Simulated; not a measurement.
CeS (rock salt, Fm-3m) at seven volumes, the unnamed program at the PBE level (PAW), scaled uniformly. One row is withheld.

```
V (Å³/atom)  P (GPa)
-----------  -------
20.914         10.11
21.603          6.16
22.293          2.82
22.982          0.00
23.672         -2.38
24.361             ?
25.050         -6.09
```

Problem. Fit the shown pressures and predict the withheld one.

Solution. P = (3/2)B₀(x^(7/2) − x^(5/2))[1 + (3/4)(B′ − 4)(x − 1)] with x = (V₀/V)^(2/3). Least squares on the six rows gives V₀ = 22.983 Å³/atom, B₀ = 86.2 GPa, B′ = 4.61. At V = 24.361, x = 0.9619 and P = -4.39 GPa. The run itself gave -4.39 GPa.

The workflow started from an entry of the Crystallography Open Database (COD). Whether it is the stable phase at ambient conditions was not checked. The cell was relaxed with PBE under the symmetry of its start; its stability against distortions is not shown here. The workflow began spin-polarised and lost its moments. The cell computed holds one magnetic atom, so no antiferromagnetic order was within reach. The 4f shell is in the valence. No Hubbard U is applied. Scalar-relativistic: spin–orbit coupling is off unless named, which matters more the heavier the elements.

Potentials: the later of the program's two PAW sets.
